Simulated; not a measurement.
Si:
```yaml
crystal:
  lattice:
    - [1.91191, -5.34801, 0.00000]
    - [1.91191, 5.34801, 0.00000]
    - [0.00000, 0.00000, 12.65181]
  atoms:
    - { symbol: Si, position: [0.75702, 0.24298, 0.44510] }
    - { symbol: Si, position: [0.24298, 0.75702, 0.55490] }
    - { symbol: Si, position: [0.24298, 0.75702, 0.94510] }
    - { symbol: Si, position: [0.75702, 0.24298, 0.05490] }
    - { symbol: Si, position: [0.42873, 0.57127, 0.65720] }
    - { symbol: Si, position: [0.57127, 0.42873, 0.34280] }
    - { symbol: Si, position: [0.57127, 0.42873, 0.15720] }
    - { symbol: Si, position: [0.42873, 0.57127, 0.84280] }
    - { symbol: Si, position: [0.97118, 0.02882, 0.40936] }
    - { symbol: Si, position: [0.02882, 0.97118, 0.59064] }
    - { symbol: Si, position: [0.02882, 0.97118, 0.90936] }
    - { symbol: Si, position: [0.97118, 0.02882, 0.09064] }
```

Relaxed with PBEsol.

### Question
Give the optical modes at the zone centre with their infrared activity from DFPT, PBEsol (plane waves, PAW).

### Answer
Transverse frequencies, without the LO–TO term; a row sums one degenerate level.

| ω (cm⁻¹) | degeneracy | IR ((D/Å)²/amu) | activity | symmetry |
|---|---|---|---|---|
| 55 | 1 | 0.01 | IR-inactive | B1u |
| 63 | 1 | 0.00 | IR-inactive | Au |
| 82 | 1 | 0.00 | IR-inactive | Au |
| 84 | 1 | 0.03 | IR | B3u |
| 110 | 1 | 0.00 | IR-inactive | B2g |
| 117 | 1 | 0.00 | IR-inactive | B1g |
| 152 | 1 | 0.00 | IR-inactive | Ag |
| 156 | 1 | 0.03 | IR | B2u |
| 160 | 1 | 0.00 | IR-inactive | B3g |
| 164 | 1 | 0.00 | IR-inactive | B2u |
| 183 | 1 | 0.14 | IR | B1u |
| 244 | 1 | 0.00 | IR-inactive | B3g |
| 290 | 1 | 3.79 | IR | B1u |
| 365 | 1 | 0.00 | IR-inactive | Ag |
| 387 | 1 | 0.00 | IR-inactive | B3g |
| 397 | 1 | 0.00 | IR-inactive | Ag |
| 408 | 1 | 0.66 | IR | B2u |
| 416 | 1 | 0.01 | IR | B1u |
| 422 | 1 | 0.00 | IR-inactive | B3g |
| 427 | 1 | 0.11 | IR | B2u |
| 440 | 1 | 0.00 | IR-inactive | Ag |
| 443 | 1 | 0.00 | IR-inactive | B2g |
| 444 | 1 | 0.00 | IR-inactive | B1g |
| 455 | 1 | 0.00 | IR-inactive | B3g |
| 470 | 1 | 0.08 | IR | B3u |
| 471 | 1 | 0.00 | IR-inactive | Ag |
| 476 | 1 | 0.00 | IR-inactive | Au |
| 480 | 1 | 0.00 | IR-inactive | B1g |
| 492 | 1 | 0.00 | IR-inactive | B2g |
| 497 | 1 | 0.15 | IR | B1u |
| 505 | 1 | 0.00 | IR-inactive | B3g |
| 524 | 1 | 0.00 | IR-inactive | Ag |
| 529 | 1 | 0.05 | IR | B2u |

### Question
How high does the top mode go among those that the LO–TO term moves?

### Answer
295 cm⁻¹ for q along z.

Space group Cmcm. The workflow started from a Materials Project entry (that database holds measured and hypothetical structures alike); the Crystallography Open Database copy checked does not list it. It is not the phase usual at ambient conditions (space group No. 227). The cell was relaxed with PBEsol under the symmetry of its start; its stability against distortions is not shown here.

Potentials: the earlier of the program's two PAW sets. The files were generated under PBE; for other functionals the program regenerates the frozen cores, and for LDA and PBEsol the local potential too.
